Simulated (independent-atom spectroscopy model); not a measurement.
Electron backscattering and penetration of Ti₄P₃

Material: Ti₄P₃, density 4.608 g/cm³ (from a cell in the Crystallography Open Database). Monte Carlo simulation with 6000 electron tracks, free-atom Dirac elastic cross sections and the Joy-Luo stopping power; no straggling, secondaries or channelling.

Beam tilt 45° from the normal.

```csv
beam (keV),backscatter coefficient,mean exit energy / beam energy,depth holding 99 % of tracks (nm),median deposition depth (nm),radius holding 90 % of exits (nm)
2,0.34,0.68,44,12,28
7,0.35,0.70,310,91,200
25,0.34,0.71,2700,820,1800
```

Run: 1.3 s of CPU time on 1 thread of Intel(R) Xeon(R) Processor @ 2.60GHz (shared host), peak memory 0.87 GiB.
